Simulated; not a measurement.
## AcO in the antiNiAs structure

Method: PBEsol, scalar-relativistic; no spin polarisation; PAW, 600 eV, Γ-centred 10×10×6 mesh, 0.05 eV Gaussian smearing. The datasets are the program's generated set soft_2.

```
CELL_PARAMETERS angstrom
3.77966 0.00000 0.00000
-1.88983 3.27328 0.00000
0.00000 0.00000 6.20175
ATOMIC_POSITIONS crystal
Ac 0.33333 0.66667 0.25000
Ac 0.66667 0.33333 0.75000
O 0.00000 0.00000 0.00000
O 0.00000 0.00000 0.50000
```

The structure was built from a prototype; whether the compound forms in it isn't claimed.

The cell is relaxed to zero pressure at this level.

The cell has space group P6_3/mmc (read at 0.01 Å). In it the stress is 0.00, 0.00, -0.01, 0.00, 0.00, 0.00 GPa and the largest force component 0.000 eV/Å. Each change below starts from this cell, without further relaxation. Stress is in GPa, positive in compression, in the order xx, yy, zz, yz, xz, xy; energies are counted from the cell above and are free energies with the smearing's entropy, which match forces and stress in a metal.

Q: One atom was moved along a Cartesian axis, and these forces appeared. Which atom, and about how far?
```tsv
atom	Fx (eV/Å)	Fy	Fz
Ac1	0.000	0.000	-1.383
Ac2	0.000	0.000	0.678
O3	0.000	0.000	0.267
O4	0.000	0.000	0.438
```

A: Atom 1 (Ac) is moved by 0.20 Å along z; the energy changes by 124.9 meV per cell.

Q: A single strain component, atoms carried along, gave the stress -3.48, -1.23, -1.46, 0.00, 0.00, 0.00. Which component, and about how large?

A: An engineering strain of 2 % in xx; the energy changes by 17.0 meV per cell.

No spin–orbit coupling, a notable omission for heavy elements.

Time and hardware: 3 timed runs behind this (PBEsol single point; inputs of 4 atoms) took 7.3 to 13 s of wall time each, on 4 threads of Intel Xeon 6975P-C (Granite Rapids). Launch command: `dft run input.yaml --threads 4 --pin off --max-ram 4096MiB --backend cpu --events-out ev --progress --plain --runs-dir out`. The hosts were shared, so the times are rough. The program was a development build.
